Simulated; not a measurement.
Bi:
```xyz
4
Lattice="-3.2533 3.2533 3.2534 3.2533 -3.2533 3.2534 3.2533 3.2533 -3.2534" Properties=species:S:1:pos:R:3 pbc="T T T"
Bi     1.6261     4.8794     0.0000
Bi     1.6272    -1.6261     3.2534
Bi     1.6261     1.6272     3.2534
Bi     1.6272     1.6261     0.0000
```

Relaxed with r²SCAN. Special points in fractions of this cell's reciprocal vectors: Γ (0.000, 0.000, 0.000); X (0.000, 0.000, 0.500); P (0.250, 0.250, 0.250); N (0.000, 0.500, 0.000); M (0.500, 0.500, -0.500); S (0.500, 0.500, -0.500); S0 (-0.500, 0.500, 0.500); R (-0.500, 0.500, 0.500); G (0.500, 0.500, -0.500).

Q: List the band energies nearest the Fermi level at these points for the unnamed program at the r²SCAN level (PAW).

A: In eV from the Fermi level; about four levels below and three above (degenerate sets whole), none deeper than 8.9 eV; … stands for higher levels left out; points with the same levels are listed once.

```tsv
k	below	above
Γ	-3.28 -3.28 -3.28 -3.28 -3.28 -3.28	3.12 3.12 3.12
X	-1.01 -1.01 -0.99 -0.99	0.90 0.90 1.11 1.11
P	-0.17 -0.17 -0.17 -0.17	…
M	-5.15 -5.15 -5.15 -1.49 -1.49 -1.49	5.30 5.30 5.30 5.30 5.30 5.30
```

Space group Pm-3m. The workflow started from a Materials Project entry (that database holds measured and hypothetical structures alike); the Crystallography Open Database copy checked does not list it. It is not the phase usual at ambient conditions (space group No. 166). Symmetry was held in the r²SCAN relaxation; its stability against distortions is not shown here. Point labels and valley counts follow the cell and symmetry of the run, lower than the named group. Spin–orbit coupling is left out wherever it is not named.

Potentials: the later of the program's two PAW sets.
